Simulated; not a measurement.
**Straining YGa**

Theory: DFT PBEsol, scalar-relativistic, plane waves, PAW. Settings: 420 eV cutoff, 8×4×10 k-mesh, Gaussian smearing of 0.10 eV, no spin polarisation.

Starting point, cell and atoms relaxed:

```
Y Ga
1.0
     4.27884    0.00000    0.00000
     0.00000   10.78901    0.00000
     0.00000    0.00000    4.01379
Y Ga
4 4
Direct
  0.00000 0.13996 0.25000
  0.50000 0.36004 0.75000
  0.50000 0.63996 0.25000
  0.00000 0.86004 0.75000
  0.00000 0.42448 0.25000
  0.50000 0.07552 0.75000
  0.50000 0.92448 0.25000
  0.00000 0.57552 0.75000
```

Deformation: c alone is stretched, the rest of the cell is held and the atoms relax, all within the symmetry that the strain leaves. Energies are extrapolated to zero smearing. Stress is positive in compression, on the Cartesian axes of the cell above.

```tsv
strain (%)	ΔE (meV/atom)	a (Å)	b (Å)	c (Å)	σxx (GPa)	σyy (GPa)	σzz (GPa)
-6.0	33.3	4.279	10.789	3.773	4.60	2.75	8.11
-4.0	14.0	4.279	10.789	3.853	2.80	1.74	5.19
-2.0	3.4	4.279	10.789	3.934	1.32	0.85	2.39
+0.0	0.0	4.279	10.789	4.014	-0.02	-0.02	-0.01
+2.0	3.5	4.279	10.789	4.094	-1.14	-0.76	-2.31
+4.0	13.3	4.279	10.789	4.174	-2.06	-1.41	-4.46
+6.0	29.3	4.279	10.789	4.255	-2.83	-1.93	-6.52
```

Wall times with 8 atoms in the input, where recorded: PBEsol single point, 63 s on one thread of Arm Neoverse V1; PBEsol relaxation (6 runs), 2.4 to 4.3 min each on one thread of Arm Neoverse V2. Each time covers all that its run computed. The hosts were shared, so the times are rough. The program was a development build.
